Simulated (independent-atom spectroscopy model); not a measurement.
## Data sheet for P₃N₅ from an independent-atom model

Density 2.771 g/cm³ (from a cell in the Crystallography Open Database); formula mass 163 g/mol; mass fractions P 57.0 %, N 43.0 %.

**X-ray fluorescence.** Calculated with the Sherman equation for a thick sample under monochromatic light: primary fluorescence only, ideal detector. Only a fixed set of main lines is modelled (Kα, Kβ; from Sc Lℓ, Lη, Lα, Lβ1-4,6,15, Lγ1-3; from Gd Mα and Mβ, which are rough), and Siegbahn partners within 80 eV are merged at their weighted mean. Lines under 1 keV or 0.3 % are left out.

Conditions: 40 keV photons, incidence 30°, take-off 60° from the surface.

```
energy (keV)  assignment  relative intensity  depth (μm)
       2.010     P Kα1,2               100.0         8.4
       2.136     P Kβ1,3                 5.3         9.9
```

The depth is the 1/e sampling depth of each line in this geometry.

**Electron mean free paths.** Computed with TPP-2M (inelastic) and free-atom Dirac partial waves (elastic, transport); the effective attenuation length for overlayers is L = λ(1 − 0.738 ω) with albedo ω = λ/(λ + λ_tr). The TPP-2M gap parameter is set to 0, which shortens the paths if the solid is an insulator. Both formulas are extrapolated above 2 keV.

TPP-2M valence count per formula unit: 40; free-electron plasmon energy 23.7 eV.

```tsv
energy (eV)	inelastic λ (nm)	elastic (nm)	transport (nm)	albedo	attenuation length (nm)
300	1.00	0.619	2.48	0.288	0.789
755	1.90	1.14	9.22	0.171	1.66
1000	2.35	1.39	14.1	0.143	2.11
1200	2.71	1.60	18.8	0.126	2.46
3000	5.66	3.30	82.6	0.064	5.40
4430	7.83	4.60	160	0.047	7.56
5000	8.66	5.10	196	0.042	8.39
10000	15.6	9.43	658	0.023	15.3
```

**X-ray optical constants.** Computed refractive index n = 1 − δ + iβ (Henke tables, independent atoms, no near-edge structure). The attenuation length counts photoabsorption alone, and no critical angle is given where β exceeds 0.3 δ.

```tsv
hν (eV)	δ	β	attenuation length (μm)	critical angle (°)
109	2.092e-02	4.982e-03	0.182	11.7
128	1.136e-02	3.005e-03	0.257	8.64
277	5.381e-03	2.478e-03	0.144	–
676.8	1.207e-03	2.875e-04	0.507	2.81
958	6.097e-04	8.159e-05	1.26	2.00
2293.2	9.951e-05	1.711e-05	2.52	0.808
5414.7	1.963e-05	7.098e-07	25.7	0.359
5560	1.861e-05	6.411e-07	27.7	0.350
8047.8	8.835e-06	1.527e-07	80.3	0.241
22162.9	1.153e-06	2.696e-09	1650	0.0870
```

The total electron density is 0.819 per Å³.

**Photoelectron survey.** Peak areas are calculated for a homogeneous solid (computed cross sections, dipole angular factors, TPP-2M paths, tabulated binding energies of the elements, no chemical shifts). The TPP-2M gap parameter is set to 0, which shortens the paths if the solid is an insulator. The tabulated P 2p energy lies about 5 eV above that of elemental phosphorus, near the values of phosphates. Listed are full shells bound by more than 14 eV, with kinetic energy above 150 eV and area above 1 % of the strongest (a doublet is listed only if both partners pass the cuts on binding and kinetic energy, and then whole if its stronger partner passes 1 %); Auger lines and the 2s levels of N, O and F are left out, and shallow levels are bands in real solids.

Conditions: photon energy 1253.6 eV, 90° between source and analyser.

```
binding energy (eV)  assignment  relative intensity
               16.2        P 3s                 4.4
              135.3     P 2p3/2                29.7
              136.2     P 2p1/2                15.2
              189.3        P 2s                42.3
              401.6        N 1s               100.0
```
